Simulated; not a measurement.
Simulated powder pattern, Cu Kα, λ = 1.54184 Å (kinematic, ideal powder, no thermal factors, no anomalous dispersion; the 30 strongest lines at most, above 1 %, up to 2θ = 90°):

| 2θ (°) | d (Å) | I/Imax (%) |
|---|---|---|
| 34.24 | 2.619 | 100 |
| 39.74 | 2.268 | 25 |
| 57.46 | 1.604 | 43 |
| 68.61 | 1.368 | 35 |
| 72.13 | 1.310 | 5.8 |
| 85.65 | 1.134 | 7.1 |

The pattern belongs to a structure relaxed with DFT-r²SCAN with PAW potentials.

**Question.** Which compound is it?
A. MgS, zinc blende
B. MgO, rock salt
C. BP, zinc blende
D. BN, R3m (B on 3a, N on 3a)

**Answer.** C, BP, zinc blende

**Question.** Give the lattice parameters.

**Answer.** a = 4.536 Å.

Space group F-43m (zinc blende). The cell was relaxed with r²SCAN under the symmetry of its start; phonons on a q-mesh show no instability. The volume moved by 17 % from the start of the relaxation.

Potentials: the later of the program's two PAW sets.
